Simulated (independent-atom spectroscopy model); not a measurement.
Simulated ion backscattering from a thin film (Rutherford cross sections with L'Ecuyer screening, mean atomic weights, no energy loss or resonances); ideal resolution, and atoms about as light as the ion give no peak. Conditions: 1.5 MeV ⁴He ions, scattering angle 170°.

Question: Which composition gives this spectrum?

```tsv
energy (keV)	relative intensity
544	3.8
956	5.4
1350	72.4
1374	100.0
```

In this model the signal per atom, relative to the largest, is 0.0108 for the peak at 544, 0.0539 for the peak at 956, 0.724 for the peak at 1350, 1.00 for the peak at 1374.

A. Sm₂Ta₂ClO₄
B. Sm₂Ta₂Cl₂O₇
C. Sm₂Ta₃ClO₅
D. Sm₂Ta₂ClO₇

Answer: B. Assignments: 544 O, 956 Cl, 1350 Sm, 1374 Ta. Intensity over signal per atom gives O 3.8/0.0108 ≈ 350, Cl 5.4/0.0539 ≈ 100, Sm 72.4/0.724 ≈ 100, Ta 100.0/1.00 ≈ 100, in the ratio 7 : 2 : 2 : 2.
